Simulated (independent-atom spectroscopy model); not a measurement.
# CaHBr: microprobe k-ratios

Material: CaHBr, density 3.413 g/cm³ (from a cell in the Crystallography Open Database). k-ratios are calculated against notional pure-element standards by Monte Carlo with 8000 tracks; absorption is included, secondary fluorescence is not, and H to Be give no line.

Beam 20 keV at normal incidence, take-off angle 40°.

```
 line  mass share (%)  k-ratio  k / mass fraction  escaping fraction  mean depth (nm)
Ca Kα            33.1    0.311               0.94               0.82              750
Br Lα            66.0    0.565               0.86               0.61              830
```

Run: 0.74 s of CPU time on 1 thread of Intel(R) Xeon(R) Processor @ 2.60GHz (shared host), peak memory 0.87 GiB. The time includes the standards where they had not yet been cached.
